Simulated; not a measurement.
LaTiO$_{2}$F:
Space group P4/mmm (No. 123); a = b = 3.9682 Å, c = 3.9385 Å, α = β = γ = 90.00°

```json
[
 {"atom": "La", "site": "1d", "symmetry": "4/mmm", "x": "0.5000", "y": "0.5000", "z": "0.5000"},
 {"atom": "Ti", "site": "1a", "symmetry": "4/mmm", "x": "0.0000", "y": "0.0000", "z": "0.0000"},
 {"atom": "O", "site": "2f", "symmetry": "mmm.", "x": "0.0000", "y": "0.5000", "z": "0.0000"},
 {"atom": "F", "site": "1b", "symmetry": "4/mmm", "x": "0.0000", "y": "0.0000", "z": "0.5000"}
]
```

Relaxed at zero pressure with PBEsol in a plane-wave PAW code.

Problem. The volume is lowered by 6 % and shape and atoms relax at that volume. What pressure results, and how do the axes share the change?

Solution. 11.7 GPa; a -2.0 %, b -2.0 %, c -2.2 %; the energy rises by 26 meV/atom.

The new structure: 
Space group P4/mmm (No. 123); a = b = 3.8899 Å, c = 3.8526 Å, α = β = γ = 90.00°

```tsv
atom	site	symmetry	x	y	z
La	1d	4/mmm	0.5000	0.5000	0.5000
Ti	1a	4/mmm	0.0000	0.0000	0.0000
O	2f	mmm.	0.0000	0.5000	0.0000
F	1b	4/mmm	0.0000	0.0000	0.5000
```

The phase is kept; no other phase was compared at this pressure.

The start of the workflow was typed in or built on a structure type; neither database checked (COD, Materials Project) lists it. Whether it is the stable phase at ambient conditions was not checked. The cell was relaxed with PBEsol under the symmetry of its start. At this level the phase is dynamically unstable (imaginary phonons). The workflow began spin-polarised and lost its moments. The cell computed holds one magnetic atom, so no antiferromagnetic order was within reach. Scalar-relativistic: spin–orbit coupling is off unless named, which matters more the heavier the elements.

Potentials: the earlier of the program's two PAW sets. The files were generated under PBE; for other functionals the program regenerates the frozen cores, and for LDA and PBEsol the local potential too.
